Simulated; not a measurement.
Input file for the program:

Input:
```yaml
crystal:
  lattice:
    - [0.0, 2.8479039908, 2.8479039908]
    - [2.8479039908, 0.0, 2.8479039908]
    - [2.8479039908, 2.8479039908, 0.0]
  atoms:
    - { symbol: Ca, position: [0.0, 0.0, 0.0] }
    - { symbol: S, position: [0.5, 0.5, 0.5] }
kpoints:
  mp_grid: { grid: [8, 8, 8] }
hamiltonian:
  xc: r2scan
  pseudopotentials: { kind: paw }
scf:
  occupations: { method: fixed }
phonons:
  method: dfpt
  response_accuracy: low
  eigenvectors: true
  rigid_motions: translations
  dielectric: true
  raman: true
```

Output (shortened):

```
zone centre: on kpoints.mp_grid the ground state, and the responses unless they are solved on pairs of k-points, stand on 59 of the mesh's 512 k-points, …
Pseudopotentials: kind: paw
Pseudopotential: Ca, paw, valence charge 10
Pseudopotential: S, paw, valence charge 6
Functional definition: r2SCAN
Crystal: 2 atoms, lattice volume = 46.196 Å³
Basis set: ecut = 500 eV, 1211 PW (Γ), exchange–correlation on 180×180×180 points (216 copies of the dense FFT grid, shifted against one another)
Bands: 12, of which v1, the nominal top of the filled ones, is band 8 counted from 1 (7 counted from 0)
Symmetry: 48 space group operations
k-points: 59 of 512 (irreducible under 8 space group operations, time reversal used)
PAW frozen core: Ca, regenerated for the run's functional
PAW frozen core: S, regenerated for the run's functional
Initial wavefunctions: pseudopotential atomic-orbital guess
Eigensolver: davidson
Functional: x = r2scan, c = r2scan; τ floored in thin density (d = 2e-4 eV/Å³)
SCF iter   1: F=—  HF=-2732.366078 eV  |F-HF|=—  |Δ(HF+E_count)|=         —  Δρ=5.28e-3  dr2=1.10e-2  dr2_τ=8.11e-3  ethr=1.77e-3  ⟨swp⟩=4.4  Hψ=4003  notcnv=0  defer=75
all-band conjugate gradients solve this SCF's bands
preconditioner: auto → none
SCF iter   2: F=—  HF=-2732.411221 eV  |F-HF|=—  |Δ(HF+E_count)|=   4.51e-2  Δρ=2.17e-3  dr2=1.09e-3  dr2_τ=1.27e-4  ethr=6.90e-5  ⟨swp⟩=3.0  Hψ=1845  notcnv=0  defer=101
SCF iter   3: F=—  HF=-2732.411400 eV  |F-HF|=—  |Δ(HF+E_count)|=   1.79e-4  Δρ=7.29e-4  dr2=1.36e-4  dr2_τ=1.84e-5  ethr=6.80e-6  ⟨swp⟩=3.0  Hψ=1239  notcnv=0  defer=112
SCF iter   4: F=—  HF=-2732.411441 eV  |F-HF|=—  |Δ(HF+E_count)|=   4.10e-5  Δρ=1.16e-4  dr2=5.43e-6  dr2_τ=1.41e-6  ethr=8.52e-7  ⟨swp⟩=2.8  Hψ=1160  notcnv=0  defer=108
SCF iter   5: F=—  HF=-2732.411441 eV  |F-HF|=—  |Δ(HF+E_count)|=   9.49e-8  Δρ=2.02e-5  dr2=6.25e-8  dr2_τ=1.82e-8  ethr=3.39e-8  ⟨swp⟩=2.0  Hψ=940  notcnv=0  defer=13
SCF iter   6: F=—  HF=-2732.411440 eV  |F-HF|=—  |Δ(HF+E_count)|=   3.93e-7  Δρ=2.57e-6  dr2=2.63e-9  dr2_τ=1.51e-10  ethr=3.90e-10  ⟨swp⟩=2.2  Hψ=1180  notcnv=0  defer=6
SCF iter   7: F=-2732.411440 eV  HF=-2732.411440 eV  |F-HF|=2.55e-11  |Δ(HF+E_count)|=  3.09e-10  Δρ=3.37e-7  dr2=9.23e-11  dr2_τ=2.25e-12  ethr=1.00e-12  ⟨swp⟩=7.2  Hψ=5152  notcnv=0
SCF 1 converged in 7 iterations: F = -2732.411440 eV  dr2 = 9.23e-11
DFPT response loops at Γ: preconditioner auto → none (the input reference at scf.mixing.eps_inf says where Resta's filter doesn't serve); β = 0.50 …
── the response to a field inside a basis, on 10×10×10 k-points: an SCF that follows is theirs, and a resumed run solves both again ──
Crystal: 2 atoms, lattice volume = 46.196 Å³
Bands: 9, of which v1, the nominal top of the filled ones, is band 8 counted from 1 (7 counted from 0)
k-points: 110 of 1000 (irreducible under 12 space group operations)
Initial density: handed on by an earlier stage of this run
Initial wavefunctions: pseudopotential atomic-orbital guess (no wavefunctions were taken with the density)
Eigensolver: Dense (110 Hₖ)
SCF iter   1: F=—  HF=-2732.408351 eV  |F-HF|=—  |Δ(HF+E_count)|=         —  Δρ=1.67e-4  dr2=1.38e-6  dr2_τ=3.19e-6  ethr=1.00e-1
all-band conjugate gradients don't solve this SCF's bands (scf.eigensolver.kind)
preconditioner: auto → none
SCF iter   2: F=—  HF=-2732.408356 eV  |F-HF|=—  |Δ(HF+E_count)|=   5.08e-6  Δρ=8.57e-5  dr2=3.57e-7  dr2_τ=6.11e-7  ethr=8.61e-9
SCF iter   3: F=—  HF=-2732.408357 eV  |F-HF|=—  |Δ(HF+E_count)|=   1.57e-6  Δρ=7.36e-6  dr2=3.65e-8  dr2_τ=3.21e-9  ethr=2.23e-9
SCF iter   4: F=—  HF=-2732.408357 eV  |F-HF|=—  |Δ(HF+E_count)|=   4.04e-9  Δρ=1.60e-6  dr2=3.89e-10  dr2_τ=7.41e-11  ethr=2.28e-10
SCF iter   5: F=-2732.408357 eV  HF=-2732.408357 eV  |F-HF|=1.41e-11  |Δ(HF+E_count)|=   1.49e-8  Δρ=1.79e-7  dr2=1.23e-11  dr2_τ=2.43e-12  ethr=2.43e-12
SCF 1 converged in 5 iterations: F = -2732.408357 eV  dr2 = 1.23e-11
DFPT response loops at Γ: mixed as the last ones told, above
DFPT response loops at Γ: mixed as the last ones told, above
SCF converged after 7 iterations
Free energy (F): -2732.411440 eV
Harris-Foulkes:  -2732.411440 eV  (|F-HF|=2.55e-11)
Internal energy: -2732.411440 eV  (E = F + TS)
E sigma→0 (E₀):  -2732.411440 eV
Fermi energy:    5.723576 eV
--- Per-component energies (eV) ---
  E_band       = -146.414352
  E_kinetic    = 386.131882
  E_local      = -821.768716  (includes V_loc(G=0)·N_el)
  E_nonlocal   = 91.024399
  E_hartree    = 269.462864
  E_xc         = -230.162237
  E_vxc        = -290.479926  (∫ρ·V_xc dr)
  E_paw        = -1473.279813  (= ΣΔE_a)
  E_vpaw       = -66.304013  (= ΣTr[D̂ρ^β])
  E_aug_tail   = -0.000003  (compensation charges beyond the density's cutoff)
  E_vtau       = 16.056230  (kinetic-family band-sum trace: ∫τ·v_τ [+ j·A + Jᵃ·Aᵃ] dr)
  E_ewald      = -953.489384
  E_core_change = -0.330432  (= ΣΔE_core)
  E_smearing   =  0.000000  (= −TS)
  E_closure    = 0.000000  (closes the sum)
  Σ components = -2732.411440   (vs F -2732.411440, Δ=0.00e0)
  [band-id]    e_kinetic+e_local+e_nonlocal+2·e_hartree+e_vxc+e_vpaw+e_augmentation_tail+e_vtau = -146.414420   (vs E_band -146.414352, Δ=-6.82e-5)
--- Band table (eV; the first three rows and the last of 59) ---
  k-point 0: bands = ["-35.0111", "-15.1077", "-15.1077", "-15.1077", "-6.0670", "5.7236", "5.7236", "5.7236", "10.3845", "10.3845", "10.3845", "10.6484"]
  k-point 1: bands = ["-35.0094", "-15.1332", "-15.1095", "-15.1095", "-5.9568", "5.0854", "5.5036", "5.5036", "10.4120", "10.6219", "10.6219", "11.3756"]
  k-point 2: bands = ["-35.0055", "-15.1937", "-15.1138", "-15.1138", "-5.6775", "3.9177", "5.0629", "5.0629", "10.5476", "11.2267", "11.2267", "12.4825"]
  k-point 58: bands = ["-34.9964", "-15.1919", "-15.1919", "-15.1666", "-5.3094", "3.9218", "3.9218", "4.1711", "11.0706", "11.0706", "12.3549", "12.7909"]
  band table: 12 of 12 bands, residual norms ≤ 1.0e-3 eV
--- Phonons (Γ-DFPT): 2 representative perturbations + reference, on 59 of 512 k-points (Σ response iterations 10) ---
  k mesh reduced under 8 symmetry operations, with k and −k counted as one. Each operation leaves every solved perturbation unchanged …
  ASR residual: 6.009e-4 → 0.000e0 eV/Å²; symmetrization residual: 9.221e-5 eV/Å²
  ASR residual per site (eV/Å²): 4.33e-4 6.01e-4
  Γ frequencies (cm⁻¹): 0.00 0.00 0.00 228.53 228.53 228.53
  ε∞ (high-frequency dielectric tensor):
        4.585894     0.000000     0.000000
        0.000000     4.585894     0.000000
        0.000000     0.000000     4.585894
  ε⁰ (static dielectric tensor: ions relaxed, cell fixed):
       10.789231     0.000000     0.000000
        0.000000    10.789231     0.000000
        0.000000     0.000000    10.789231
  ε⁰ − ε∞ (ionic part):
        6.203337     0.000000     0.000000
        0.000000     6.203337     0.000000
        0.000000     0.000000     6.203337
  softest optical mode at Γ: 228.53 cm⁻¹; the repairs (sum rule, projections) moved no ω² at Γ by more than (3.13 cm⁻¹)²
  Born effective charges Z* (e; rows j = field, columns β = displacement):
    site 0:
         2.32751    0.00000    0.00000
         0.00000    2.32751    0.00000
         0.00000    0.00000    2.32751
    site 1:
        -2.32751    0.00000    0.00000
         0.00000   -2.32751    0.00000
         0.00000    0.00000   -2.32751
  Z* charge neutrality: 1.418e-4 e pre-enforcement
  solved inside a basis spanned on kpoints, on 10×10×10 k-points: ε∞ is read to err by 1.1e-2, Z* by 1.0e-2 e (field_mesh: kpoints solves on kpoints) …
  Raman tensors (in the event stream and the table raman_tensors.tsv) …
  optical modes at Γ without the LO–TO term, one row a degenerate level:
      ω (cm⁻¹)  modes    IR ((D/Å)²/amu)  static Raman (Å⁴/amu)  depolarisation
        228.53      3            21.0505                 0.0000               —
  optical modes at Γ + LO–TO along q̂ = [1.0000, 0.0000, 0.0000]:
      ω (cm⁻¹)  modes    IR ((D/Å)²/amu)  static Raman (Å⁴/amu)  depolarisation
        228.53      2            14.0337                 0.0000               —
        350.52      1             7.0168                 0.0000               —
  optical modes at Γ + LO–TO along q̂ = [0.0000, 1.0000, 0.0000]:
      ω (cm⁻¹)  modes    IR ((D/Å)²/amu)  static Raman (Å⁴/amu)  depolarisation
        228.53      2            14.0337                 0.0000               —
        350.52      1             7.0168                 0.0000               —
  optical modes at Γ + LO–TO along q̂ = [0.0000, 0.0000, 1.0000]:
      ω (cm⁻¹)  modes    IR ((D/Å)²/amu)  static Raman (Å⁴/amu)  depolarisation
        228.53      2            14.0337                 0.0000               —
        350.52      1             7.0168                 0.0000               —
```

Cost: roughly 10 core-minutes on shared cores.

Space group Fm-3m (rock salt). The r²SCAN relaxation kept the symmetry of its start; phonons on a q-mesh show no instability.

Potentials: the later of the program's two PAW sets.

The program is a plane-wave DFT code.
